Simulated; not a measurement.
The following input was run with an electronic-structure code.

```yaml
crystal:
  lattice:
    - [4.5568346578, 0.0, 0.0]
    - [-2.2784173289, 3.9463345745, 0.0]
    - [0.0, 0.0, 4.864269606]
  atoms:
    - { symbol: Ca, position: [0.3333333333, 0.6666666667, 0.0169379669] }
    - { symbol: Ga, position: [0.0, 0.0, 0.6062029904] }
    - { symbol: Sn, position: [0.6666666667, 0.3333333333, 0.4523456403] }
    - { symbol: H, position: [0.0, 0.0, 0.9514134024] }
basis:
  ecutwfc: 420
kpoints:
  mp_grid: { grid: [9, 9, 8] }
hamiltonian:
  xc: pbesol
scf:
  occupations: { method: gaussian, width: 0.05 }
output:
  forces: true
  stress: true
  eigenvalues: true
  populations: true
```

It can be run as
```bash
dft run input.yaml --threads 1 --pin off --backend cpu --events-out ev --progress --plain --runs-dir out  # memory cap (--max-ram) not shown
```

Method: DFT PBEsol, scalar-relativistic, plane waves, PAW.

Abridged output:

```
Pseudopotentials: kind: paw
Pseudopotential: Ca, paw, valence charge 10, recommended cutoff 420 eV (normal)
Pseudopotential: Ga, paw, valence charge 13, recommended cutoff 420 eV (normal)
Pseudopotential: Sn, paw, valence charge 14, recommended cutoff 420 eV (normal)
Pseudopotential: H, paw, valence charge 1, recommended cutoff 420 eV (normal)
Functional definition: PBEsol
Crystal: 4 atoms, lattice volume = 87.473 Å³
Basis set: ecut = 420 eV, 1715 PW (Γ), exchange–correlation on 64×64×72 points (8 copies of the dense FFT grid, shifted against one another)
Bands: 23, of which v1, the nominal top of the filled ones, is band 19 counted from 1 (18 counted from 0)
Symmetry: 6 space group operations
Space group: P3m1 (ITA 156), of the structure as read, at distance tolerance 4.4e-5 Å
k-points: 81 of 648 (time reversal used)
Initial density: superposition of atomic densities (neutral atoms: chi_scale 0, normalization atom), corrected by the library's trained network
Initial wavefunctions: pseudopotential atomic-orbital guess
Functional: x = pbesol(κ = 0.804, μ = 0.12345679), c = pbesol(β = 0.046)
SCF iter   1: F=—  HF=-11503.836597 eV  |F-HF|=—  |Δ(HF+E_count)|=         —  Δρ=3.92e-3  dr2=1.28e-2  ethr=1.77e-3  ⟨swp⟩=8.2  Hψ=10269  notcnv=0
SCF iter   2: F=—  HF=-11503.833359 eV  |F-HF|=—  |Δ(HF+E_count)|=   3.24e-3  Δρ=1.70e-3  dr2=2.93e-3  ethr=3.37e-5  ⟨swp⟩=3.0  Hψ=4283  notcnv=0
SCF iter   3: F=—  HF=-11503.832789 eV  |F-HF|=—  |Δ(HF+E_count)|=   5.70e-4  Δρ=5.76e-4  dr2=2.67e-4  ethr=7.70e-6  ⟨swp⟩=2.0  Hψ=2638  notcnv=0
SCF iter   4: F=—  HF=-11503.832688 eV  |F-HF|=—  |Δ(HF+E_count)|=   1.01e-4  Δρ=1.90e-4  dr2=3.67e-5  ethr=7.01e-7  ⟨swp⟩=2.0  Hψ=2673  notcnv=0
SCF iter   5: F=—  HF=-11503.832683 eV  |F-HF|=—  |Δ(HF+E_count)|=   5.30e-6  Δρ=6.29e-5  dr2=4.20e-6  ethr=9.66e-8  ⟨swp⟩=2.0  Hψ=2660  notcnv=0
SCF iter   6: F=—  HF=-11503.832684 eV  |F-HF|=—  |Δ(HF+E_count)|=   9.21e-7  Δρ=1.56e-5  dr2=2.16e-7  ethr=1.10e-8  ⟨swp⟩=2.5  Hψ=2791  notcnv=0
SCF iter   7: F=-11503.832684 eV  HF=-11503.832684 eV  |F-HF|=1.19e-9  |Δ(HF+E_count)|=   8.56e-8  Δρ=3.53e-6  dr2=1.11e-8  ethr=2.63e-10  ⟨swp⟩=5.2  Hψ=7587  notcnv=0
SCF 1 converged in 7 iterations: F = -11503.832684 eV  dr2 = 1.11e-8
SCF converged after 7 iterations
Free energy (F): -11503.832684 eV
Harris-Foulkes:  -11503.832684 eV  (|F-HF|=1.19e-9)
Internal energy: -11503.832676 eV  (E = F + TS)
E sigma→0 (E₀):  -11503.832680 eV
Entropy (-TS):   -0.000008 eV (-0.002 meV/atom)
Fermi energy:    7.765791 eV
--- Per-component energies (eV) ---
  E_band       = -328.949452
  E_kinetic    = 591.870276
  E_local      = -3951.892298  (includes V_loc(G=0)·N_el)
  E_nonlocal   = 459.806643
  E_hartree    = 1869.173016
  E_xc         = -591.096607
  E_vxc        = -335.267156  (∫ρ·V_xc dr)
  E_paw        = -6851.982317  (= ΣΔE_a)
  E_vpaw       = -831.813656  (= ΣTr[D̂ρ^β])
  E_aug_tail   = -0.001199  (compensation charges beyond the density's cutoff)
  E_ewald      = -3030.976802
  E_core_change = 1.266612  (= ΣΔE_core)
  E_smearing   = -0.000008  (= −TS)
--- Forces (eV/Å), atoms counted from 1 ---
  atom   1  Ca     0.00000000     0.00000000    -0.13009169
  atom   2  Ga     0.00000000     0.00000000    -0.08929394
  atom   3  Sn     0.00000000     0.00000000    -0.08001059
  atom   4  H      0.00000000     0.00000000     0.29941466
--- Stress (GPa, compression-positive) ---
       -6.133599       0.000000       0.000000
        0.000000      -6.133599       0.000000
        0.000000       0.000000      -1.255218
  P = ⅓ Tr σ = -4.5075 GPa (-45.075 kbar)
--- Band table (eV; the first three rows and the last of 81) ---
  k-point 0: bands = ["-34.0285", "-15.1368", "-15.0716", "-15.0716", "-13.3185", "-13.3185", "-13.2446", "-13.2446", "-13.2302", "-7.3331", "-7.2695", "-7.2695", "-7.2350", "-7.2350", "-2.0876", "3.1041", "6.0169", "6.9611", "6.9611", "8.1896", "10.2421", "10.2421", "10.3084"]
  k-point 1: bands = ["-34.0284", "-15.1381", "-15.0715", "-15.0715", "-13.3187", "-13.3187", "-13.2445", "-13.2445", "-13.2297", "-7.3320", "-7.2695", "-7.2695", "-7.2351", "-7.2351", "-2.0202", "2.7869", "6.2120", "7.0341", "7.0341", "8.3611", "9.8071", "9.8071", "10.4331"]
  k-point 2: bands = ["-34.0284", "-15.1415", "-15.0714", "-15.0714", "-13.3189", "-13.3189", "-13.2444", "-13.2444", "-13.2287", "-7.3292", "-7.2698", "-7.2698", "-7.2353", "-7.2353", "-1.8378", "2.1318", "6.6249", "7.2390", "7.2390", "8.5916", "9.3402", "9.3402", "10.4194"]
  k-point 80: bands = ["-34.0270", "-15.1423", "-15.0914", "-15.0856", "-13.3173", "-13.3148", "-13.2462", "-13.2437", "-13.2215", "-7.3118", "-7.2793", "-7.2580", "-7.2387", "-7.2359", "0.6087", "0.6782", "3.3874", "4.6226", "5.8360", "8.6907", "10.6099", "10.6155", "10.9717"]
--- Löwdin populations: 4 sites ---
  site symbol q [e]
     0     Ca      8.2905
     1     Ga     13.6437
     2     Sn     14.5633
     3      H      1.2085
  spilling = 0.007734 (of n_electrons = 38.000000)
```

Self-consistency was reached.

Cost: the PBEsol single point behind this (4 atoms in its input) took 37 s of wall time on one thread (processor not recorded). The program was a development build.
